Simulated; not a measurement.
Relaxed candidate structures of Bi$_{2}$Te$_{3}$:

A. R-3m, hexagonal axes (No. 166), hR5, AFLOW prototype A2B3_hR5_166_c_ac (C33, as in Bi2Te3); a = b = 4.420 Å, c = 32.315 Å, α = β = 90.00°, γ = 120.00°; Bi 6c (0.000, 0.000, 0.397); Te 3a (0.000, 0.000, 0.000); Te 6c (0.000, 0.000, 0.217)

B. Cmmm (No. 65), oS10; a = 7.678 Å, b = 11.496 Å, c = 5.074 Å, α = 90.00°, β = 90.00°, γ = 90.00°; Bi 4g (0.256, 0.000, 0.000); Te 2c (0.000, 0.500, 0.500); Te 4i (0.000, 0.186, 0.000)

C. P4/mmm (No. 123), tP5; a = b = 4.4425 Å, c = 8.3507 Å, α = β = γ = 90.00°; Bi 2h (0.500, 0.500, 0.320); Te 2f (0.000, 0.500, 0.000); Te 1b (0.000, 0.000, 0.500)

D. P4/mbm (No. 127), tP10; a = 8.945 Å, b = 8.945 Å, c = 4.257 Å, α = 90.00°, β = 90.00°, γ = 90.00°; Te 2a (0.000, 0.000, 0.000); Te 4h (0.139, 0.361, 0.500); Bi 4g (0.301, 0.199, 0.000)

### Question
Order them by energy per atom (lowest first) at the level r2SCAN (plane waves to 500 eV, PAW, scalar-relativistic).

### Answer
A (reference, the lowest among the structures calculated here), D (+0.24 eV/atom), B (+0.30 eV/atom), C (+0.44 eV/atom)

### Question
Give each candidate's band gap.

### Answer
No gap: B, C, D. A: 0.87 eV (no spin-orbit coupling).

3 runs with a doubtful electronic state, a coarser numerical grid, an end not at rest or a source that can't be used are left out. Each run could gain symmetry but not lose that of its start, so entries can be saddle points. From databases, or of a type measured for this composition: R-3m, hR5, AFLOW prototype A2B3_hR5_166_c_ac (C33, as in Bi2Te3); the others are generated cells (placed on structure types, drawn at random, substituted or restacked) that were not matched to a known phase here. Energies are at zero temperature and pressure, without zero-point motion. The runs use different k-meshes, so differences are rounded accordingly. No spin polarisation in the result. Spin-orbit coupling is missing; with elements this heavy it can move band edges by tenths of an eV or more.
